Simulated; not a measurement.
SiO$_{2}$ (space group Fd-3m)

```yaml
crystal:
  lattice:
    - [0.00000, 3.68909, 3.68909]
    - [3.68909, 0.00000, 3.68909]
    - [3.68909, 3.68909, 0.00000]
  atoms:
    - { symbol: Si, position: [0.75000, 0.75000, 0.75000] }
    - { symbol: Si, position: [0.50000, 0.50000, 0.50000] }
    - { symbol: O, position: [0.62500, 0.62500, 0.12500] }
    - { symbol: O, position: [0.62500, 0.12500, 0.62500] }
    - { symbol: O, position: [0.62500, 0.62500, 0.62500] }
    - { symbol: O, position: [0.12500, 0.62500, 0.62500] }
```

The atoms are displaced by Q × the pattern below (from a DFPT mode at Γ, largest move 1; Q in Å), at fixed cell. It is one choice among 2 degenerate patterns.

```json
[
 {"atom": "O3", "x": "-0.285", "y": "-0.520", "z": "-0.805"},
 {"atom": "O4", "x": "-0.285", "y": "0.520", "z": "0.805"},
 {"atom": "O5", "x": "0.285", "y": "0.520", "z": "-0.805"},
 {"atom": "O6", "x": "0.285", "y": "-0.520", "z": "0.805"}
]
```

Atoms not listed stay in place.

These are LDA (plane waves to 420 eV, PAW, scalar-relativistic) values and carry that method's errors. k mesh 8×8×8 (Γ-centred), Fermi-Dirac smearing 0.05 eV. The energy includes the smearing's −TS. SiO2 was relaxed with its symmetry unable to fall. This is a high-temperature form of SiO2. ΔE is measured from the undisplaced structure.

```
Q (Å)    ΔE (meV/cell)
-------  -------------
-0.1000          141.4
-0.0833           98.0
-0.0667           62.6
-0.0500       withheld
-0.0333           15.6
-0.0167            3.9
0.0000             0.0
0.0167             3.9
0.0333            15.6
0.0500        withheld
0.0667            62.6
0.0833            98.0
0.1000           141.4
```

Task: Fit an even polynomial form (powers 2, 4) to the given rows and predict ΔE at Q = 0.0500.

Result: Least squares on the 11 given rows: ΔE = (14040)·Q² + (9949)·Q⁴, in meV/cell with Q in Å; root-mean-square residual 0.05 meV/cell. At 0.0500 the fit gives 35.2 meV/cell; the calculation gives 35.1 meV/cell, so the interpolation is off by 0.1 (+0.3 %). The quadratic term alone would give 35.1 meV/cell.

(A displaced cell: forces are minus the slopes of the energy, force constants its curvatures, and phonons follow from these.)
